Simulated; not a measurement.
## TaAl and its competing phases

These are results of DFT PBE, scalar-relativistic, plane waves, PAW, not measurements. Settings: cutoff 420 eV, Γ-centred meshes spaced at most about 0.3 Å⁻¹, and about 0.25 Å⁻¹ or finer for metals (2π included), Gaussian smearing. No spin polarisation.

The zero of energy is the elements' standard structures at the same level; no fitted shifts are applied.

All energies are static (0 K, no zero-point motion). Spin–orbit coupling, which can matter for Ta, is left out.

The competitors are the elements and 2 reference phases of this chemical system (from databases or known types: Ta2Al, TaAl3), relaxed at the same level; other known phases may be missing.

The candidate was reached from: ordered superstructure of fcc.

```cif
data_structure
_symmetry_space_group_name_H-M 'R-3m:H'
_symmetry_Int_Tables_number 166
_cell_length_a 2.9220
_cell_length_b 2.9220
_cell_length_c 14.0812
_cell_angle_alpha 90.000
_cell_angle_beta 90.000
_cell_angle_gamma 120.000
_cell_volume 104.12
loop_
_atom_site_label
_atom_site_type_symbol
_atom_site_symmetry_multiplicity
_atom_site_Wyckoff_symbol
_atom_site_fract_x
_atom_site_fract_y
_atom_site_fract_z
_atom_site_occupancy
Ta1 Ta 3 b 0.66667 0.33333 0.83333 1
Al1 Al 3 a 0.00000 0.00000 0.00000 1
```

Question: Where does it stand against these competitors?

Answer: Not stable. Its formation energy is -0.070 eV/atom. The lowest competing mixture at this composition is this:

```
phase         space group             source  share of atoms  ΔE_f (eV/atom)
TaAl3    I4/mmm (No. 139)                COD          0.4000          -0.314
Ta2Al  P4_2/mnm (No. 136)  Materials Project          0.6000          -0.249
```

The mixture lies at -0.275 eV/atom, and the candidate lies 0.21 eV/atom above it. The candidate matches no cell in the subsets of the Crystallography Open Database and the Materials Project at hand. A phase this far over the hull is unlikely to be made. It has the CuPt (L1_1) type.
